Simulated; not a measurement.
Cell and atoms are relaxed with the symmetry kept. Start:

```
Ta Fe
1.0
     4.86479    0.00000    0.00000
    -2.43240    4.21303    0.00000
     0.00000    0.00000    7.90553
Ta Fe
4 8
Direct
  0.66667 0.33333 0.44233
  0.33333 0.66667 0.94233
  0.33333 0.66667 0.55767
  0.66667 0.33333 0.05767
  0.33864 0.16932 0.75000
  0.16932 0.83068 0.25000
  0.16932 0.33864 0.25000
  0.83068 0.66136 0.75000
  0.00000 0.00000 0.00000
  0.66136 0.83068 0.25000
  0.83068 0.16932 0.75000
  0.00000 0.00000 0.50000
```

The calculation used DFT PBE, scalar-relativistic, plane waves, PAW.

Cutoff 420 eV; k points 9×9×6 on the computed 12-atom cell (Γ-centred); Gaussian smearing, width 0.10 eV; collinear spin from starting moments -0.23 -0.23 -0.23 -0.23 1.82 1.82 1.82 1.82 1.93 1.82 1.82 1.93 μB.

Problem. What does it relax to?

Solution. The volume drops by 0.53 Å³/atom to 12.98 Å³/atom, and the energy falls by 15.4 meV/atom. The cell ends with a moment of 8.64 μB (only this magnetic start was tried). Final structure:
```xyz
12
Lattice="4.7875 0.0000 0.0000 -2.3938 4.1461 0.0000 0.0000 0.0000 7.8451" Properties=species:S:1:pos:R:3 pbc="T T T"
Ta    2.3938    1.3820    3.4200
Ta    0.0000    2.7641    7.3425
Ta    0.0000    2.7641    4.4251
Ta    2.3938    1.3820    0.5026
Fe    1.2080    0.6974    5.8838
Fe   -1.1858    3.4487    1.9613
Fe    0.0000    1.3949    1.9613
Fe    2.3938    2.7512    5.8838
Fe    0.0000    0.0000    0.0000
Fe    1.1858    3.4487    1.9613
Fe    3.5795    0.6974    5.8838
Fe    0.0000    0.0000    3.9226
```

Spin-orbit coupling is left out, which matters for the bands of heavy elements. 

Cost: 1 run of about 19 core-minutes, on Arm Neoverse V1 (shared hosts).